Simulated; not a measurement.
## AlCu₅ and its competing phases

Method: DFT PBE, scalar-relativistic, plane waves, PAW. All cells share a 420 eV cutoff and Γ-centred k meshes spaced at most about 0.3 Å⁻¹ (about 0.25 or finer for metals, 2π included). No spin polarisation.

The zero of energy is the elements' standard structures at the same level; no fitted shifts are applied.

All energies are static (0 K, no zero-point motion).

The competitors are the elements and 6 reference phases of this chemical system (from databases or known types: Al2Cu, Al3Cu, Al3Cu2, Al4Cu9, AlCu, AlCu3), relaxed at the same level; other known phases may be missing.

The candidate was reached from: Al and Cu ordered on hcp sites.

```
CELL_PARAMETERS angstrom
2.63923 0.00000 0.00000
-1.31961 2.28564 0.00000
0.00000 0.00000 12.46005
ATOMIC_POSITIONS crystal
Al 0.00000 0.00000 0.00000
Cu 0.00000 0.00000 0.66550
Cu 0.00000 0.00000 0.33450
Cu 0.33333 0.66667 0.83204
Cu 0.33333 0.66667 0.16796
Cu 0.33333 0.66667 0.50000
```

Question: Into what would it decompose?

Answer: Its formation energy is -0.025 eV/atom. The lowest competing mixture at this composition is this:

```csv
phase,space group,source,share of atoms,ΔE_f (eV/atom)
Cu,-,element,0.3333,-0.0001
AlCu3,Pmmn (No. 59),Materials Project,0.6667,-0.192
```

The lowest database cell of Cu (-0.0001) lies slightly below the reference, hence the non-zero entry.

The mixture lies at -0.128 eV/atom, and the candidate lies 103 meV/atom above it. The candidate matches no cell in the subsets of the Crystallography Open Database and the Materials Project at hand. It is metastable at best. Whether it is a true minimum wasn't tested by phonons.
